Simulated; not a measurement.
A run. Input:

Input:
```yaml
crystal:
  lattice:
    - [-2.3428283276, 2.3428283276, 3.2359162195]
    - [2.3428283276, -2.3428283276, 3.2359162195]
    - [2.3428283276, 2.3428283276, -3.2359162195]
  atoms:
    - { symbol: K, position: [0.5, 0.5, 0.0] }
kpoints:
  mp_grid: { grid: [12, 12, 12] }
  band_path:
    path:
      - [[0.0, 0.0, 0.0], [0.0, 0.0, 0.5], [0.25, 0.25, 0.25], [0.0, 0.5, 0.0], [0.0, 0.0, 0.0], [0.5, 0.5, -0.5], [0.381046795, 0.618953205, -0.381046795]]  # Γ-X-P-N-Γ-M-S
      - [[-0.381046795, 0.381046795, 0.381046795], [0.0, 0.0, 0.0]]  # S_0-Γ
      - [[0.0, 0.0, 0.5], [-0.2620935901, 0.2620935901, 0.5]]  # X-R
      - [[0.5, 0.5, -0.2620935901], [0.5, 0.5, -0.5]]  # G-M
    npoints: 12
basis: { xc_grid: 2 }
hamiltonian:
  xc: pbesol
  pseudopotentials: { kind: paw }
scf:
  n_extra_bands: 8
  convergence: { dr2_threshold: 0.0000000001 }
  occupations: { method: gaussian, width: 0.1 }
checkpoint: { write: metal.run }
output:
  forces: true
  stress: true
  eigenvalues: true
  cutoff_correction: 700 eV
  dos:
    e_range: [-15.0, 12.0]
    de: 0.05
    nscf_kmesh: { grid: [19, 19, 19] }
    projected: { site_lists: { cell: [K] } }
```

Output (shortened):

```
Pseudopotential: K, paw, valence charge 9
Functional definition: PBEsol
Crystal: 1 atoms, lattice volume = 71.046 Å³
Basis set: ecut = 420 eV, 1395 PW (Γ), exchange–correlation on 64×64×64 points (8 copies of the dense FFT grid, shifted against one another)
Bands: 13, of which v1, the nominal top of the filled ones, is band 5 counted from 1 (4 counted from 0)
Symmetry: 16 space group operations
Space group: I4/mmm (ITA 139), of the structure as read, at distance tolerance 4.1e-5 Å
k-points: 163 of 1728
SCF iter   1: F=—  HF=-1516.031014 eV  |F-HF|=—  |Δ(HF+E_count)|=         —  Δρ=1.21e-3  dr2=4.61e-4  ethr=1.77e-3  ⟨swp⟩=6.0  Hψ=14221  notcnv=0  defer=7
preconditioner: auto → Kerker (q_TF=auto, 1.933 Å⁻¹)
SCF iter   2: F=—  HF=-1516.030844 eV  |F-HF|=—  |Δ(HF+E_count)|=   1.70e-4  Δρ=5.05e-4  dr2=4.81e-5  ethr=5.13e-6  ⟨swp⟩=2.1  Hψ=4081  notcnv=0  defer=8
SCF iter   3: F=—  HF=-1516.030856 eV  |F-HF|=—  |Δ(HF+E_count)|=   1.19e-5  Δρ=1.74e-4  dr2=8.17e-6  ethr=5.35e-7  ⟨swp⟩=1.1  Hψ=1607  notcnv=0  defer=8
SCF iter   4: F=—  HF=-1516.030860 eV  |F-HF|=—  |Δ(HF+E_count)|=   3.90e-6  Δρ=2.08e-5  dr2=6.33e-7  ethr=9.08e-8  ⟨swp⟩=1.5  Hψ=1682  notcnv=0  defer=8
SCF iter   5: F=—  HF=-1516.030860 eV  |F-HF|=—  |Δ(HF+E_count)|=   1.22e-7  Δρ=5.12e-6  dr2=2.49e-8  ethr=7.03e-9  ⟨swp⟩=1.9  Hψ=2092  notcnv=0  defer=8
SCF iter   6: F=—  HF=-1516.030860 eV  |F-HF|=—  |Δ(HF+E_count)|=   1.32e-8  Δρ=1.20e-6  dr2=1.13e-9  ethr=2.77e-10  ⟨swp⟩=2.5  Hψ=2327  notcnv=0  defer=8
SCF iter   7: F=-1516.030860 eV  HF=-1516.030860 eV  |F-HF|=4.07e-11  |Δ(HF+E_count)|=  8.21e-10  Δρ=1.69e-7  dr2=2.30e-11  ethr=1.11e-12  ⟨swp⟩=7.9  Hψ=10096  notcnv=0
SCF 1 converged in 7 iterations: F = -1516.030860 eV  dr2 = 2.30e-11
NSCF: frozen V_eff on 112 k-points
NSCF: frozen V_eff on 550 k-points
SCF converged after 7 iterations
Free energy (F): -1516.030860 eV
Harris-Foulkes:  -1516.030860 eV  (|F-HF|=4.07e-11)
Internal energy: -1516.027053 eV  (E = F + TS)
E sigma→0 (E₀):  -1516.028956 eV
Entropy (-TS):   -0.003807 eV (-3.807 meV/atom)
Estimated correction to a cutoff of 700 eV: -0.000028 eV
Fermi energy:    1.835635 eV
--- Per-component energies (eV) ---
  E_band       = -141.138034
  E_kinetic    = 251.959717
  E_local      = -747.042576  (includes V_loc(G=0)·N_el)
  E_nonlocal   = 13.830575
  E_hartree    = 265.614109
  E_xc         = -131.990516
  E_vxc        = -161.693652  (∫ρ·V_xc dr)
  E_paw        = -761.815932  (= ΣΔE_a)
  E_vpaw       = -29.420327  (= ΣTr[D̂ρ^β])
  E_aug_tail   = -0.000003  (compensation charges beyond the density's cutoff)
  E_ewald      = -406.690311
  E_core_change = 0.107885  (= ΣΔE_core)
  E_smearing   = -0.003807  (= −TS)
  E_closure    = 0.000000  (closes the sum)
  Σ components = -1516.030860   (vs F -1516.030860, Δ=0.00e0)
  [band-id]    e_kinetic+e_local+e_nonlocal+2·e_hartree+e_vxc+e_vpaw+e_augmentation_tail = -141.138048   (vs E_band -141.138034, Δ=-1.38e-5)
--- Forces (eV/Å), atoms counted from 1 ---
  atom   1  K      0.00000000     0.00000000     0.00000000
  max |Σ_I F_I| component: 0.0 eV/Å
--- Stress (GPa, compression-positive) ---
       -0.003457       0.000000       0.000000
        0.000000      -0.003457       0.000000
        0.000000       0.000000       0.014225
  P = ⅓ Tr σ = 0.0024 GPa (0.024 kbar)
--- Band table (eV; the first three rows and the last of 163) ---
  k-point 0: bands = ["-30.1134", "-13.6245", "-13.6245", "-13.6243", "-0.3549", "6.0657", "6.0657", "6.1470", "7.2765", "7.4245", "9.1905", "10.4350", "10.4350"]
  k-point 1: bands = ["-30.1130", "-13.6295", "-13.6262", "-13.6262", "-0.2447", "5.8387", "6.0880", "6.1603", "7.0296", "7.4350", "9.5360", "10.1324", "10.4346"]
  k-point 2: bands = ["-30.1119", "-13.6431", "-13.6315", "-13.6307", "0.0797", "5.3663", "6.1637", "6.2133", "6.3367", "7.5515", "9.9729", "10.2724", "10.3329"]
  k-point 162: bands = ["-30.1070", "-13.6968", "-13.6545", "-13.6545", "2.8132", "3.3802", "4.1326", "6.7736", "6.7736", "7.6263", "8.1433", "8.3660", "8.3660"]
```

Cost: around 29 core-seconds (rough) on shared cores.

The workflow started from a Materials Project entry (that database holds measured and hypothetical structures alike); the Crystallography Open Database copy checked does not list it. It is not the phase usual at ambient conditions (space group No. 229). The PBEsol relaxation kept the symmetry of its start; whether a distortion lowers the energy is not shown.

Potentials: the later of the program's two PAW sets.

The program is a plane-wave DFT code.
